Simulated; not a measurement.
**SrSi2Pd2: enthalpy under pressure, worked through**

Theory: DFT PBEsol, scalar-relativistic, plane waves, PAW. (420 eV cutoff, 12×12×12 k-mesh, Gaussian smearing of 0.10 eV, no spin polarisation)

Reference structure (relaxed):

```yaml
crystal:
  lattice:
    - [-2.13252, 2.13252, 4.96851]
    - [2.13252, -2.13252, 4.96851]
    - [2.13252, 2.13252, -4.96851]
  atoms:
    - { symbol: Sr, position: [0.00000, 0.00000, 0.00000] }
    - { symbol: Si, position: [0.37359, 0.37359, 0.00000] }
    - { symbol: Si, position: [0.62641, 0.62641, 0.00000] }
    - { symbol: Pd, position: [0.75000, 0.25000, 0.50000] }
    - { symbol: Pd, position: [0.25000, 0.75000, 0.50000] }
```

Cell and atoms were relaxed at each target pressure within the start's symmetry (I4/mmm), at zero temperature; other phases can be more stable under pressure. H = E + PV with P the target; E is the free energy at the smearing used, whose derivative the pressure is, per atom and counted from zero pressure. The mesh named is that at zero pressure; some other pressures ran on another.

```csv
P (GPa),V (Å³/atom),E − E0 (meV),H − H0 (meV)
0,18.076,0.0,0.0
3,17.598,4.3,333.9
8,16.939,26.6,872.4
15,16.197,79.3,1595.6
30,15.018,241.3,3053.2
60,13.473,663.9,5709.6
```

Task: Thermodynamics gives dH/dP = V along a relaxed path. Integrate V over P by the trapezoid rule and compare with the computed enthalpies.

Result: With 1 eV/Å³ = 160.22 GPa, each step adds the mean volume times ΔP / 160.22:
| P (GPa) | ∫V dP (meV) | H − H0 (meV) | difference (meV) |
| --- | --- | --- | --- |
| 3 | 334.0 | 333.9 | 0.1 |
| 8 | 872.9 | 872.4 | 0.5 |
| 15 | 1596.8 | 1595.6 | 1.1 |
| 30 | 3058.0 | 3053.2 | 4.7 |
| 60 | 5725.4 | 5709.6 | 15.8 |

V(P) curves upward, so the trapezoid rule runs high; integrating a smooth curve through the same points (P as a polynomial of degree 4 in ln V) puts that excess at about 15.9 meV at 60 GPa, against the 15.8 meV found.

Task: At 60 GPa, how much of the enthalpy change is stored energy and how much is the PV term?

Result: E rises by 664 meV/atom and PV is 60 × 13.473 / 160.22 = 5046 meV/atom, so PV makes 88 % of ΔH. So between rival structures at high pressure a small difference in volume can outweigh the difference in energy: 1 % of this volume is worth 50.5 meV/atom at this pressure.

Task: What bulk modulus do the lowest pressures give?

Result: From the pressures that the runs reached, -3.01 GPa (18.656 Å³) and 2.99 GPa (17.598 Å³), B = −ΔP/Δln V = 6.00 / 0.0583 = 103 GPa, a mean over that range.

Timing: 7 of the runs behind this (inputs of 5 atoms) took 93 s to 3.3 min of wall time each (median 2 min), on one thread of Arm Neoverse V1 or Arm Neoverse V2. Of these: PBEsol cell relaxation, 3.2 min. Launch command: `dft run input.yaml --threads 1 --pin off --max-ram 2560MiB --backend cpu --events-out ev --progress --plain --runs-dir out`. The hosts were shared, so the times are rough. The program was a development build.
